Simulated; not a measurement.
SiO2 in space group Fd-3m (No. 227; Si on 8a, O on 16c) at seven volumes, r²SCAN in a plane-wave PAW code, scaled uniformly. One row is withheld.

| V (Å³/atom) | P (GPa) | gap on the k-mesh (eV) |
|---|---|---|
| 15.373 | 17.86 | 6.17 |
| 15.879 | 11.00 | 6.15 |
| 16.386 | 5.09 | 6.11 |
| 16.893 | 0.00 | 6.05 |
| 17.400 | -4.40 | 5.97 |
| 17.907 | -8.19 | 5.85 |
| 18.413 | ? | ? |

### Question
Fit the shown pressures and predict the withheld one.

### Answer
P = (3/2)B₀(x^(7/2) − x^(5/2))[1 + (3/4)(B′ − 4)(x − 1)] with x = (V₀/V)^(2/3). Least squares on the six rows gives V₀ = 16.893 Å³/atom, B₀ = 157 GPa, B′ = 3.92. At V = 18.413, x = 0.9442 and P = -11.43 GPa. The run itself gave -11.46 GPa.

### Question
Do the same for the gap.

### Answer
A parabola in y = ln(V/V₀) gives E_g = 6.05 + (-2.5)y + (-14)y² eV; at y = 0.0862 that is 5.73 eV. The run gave 5.70 eV.

This is the ideal structure of β-cristobalite, a high-temperature phase, in a static calculation. Symmetry holds the Si–O–Si links straight, so compression must shorten the Si–O bonds. Real cristobalite can tilt its tetrahedra instead and is far softer than this B₀. At this level the ideal structure is dynamically unstable (imaginary phonons).

Potentials: the later of the program's two PAW sets.
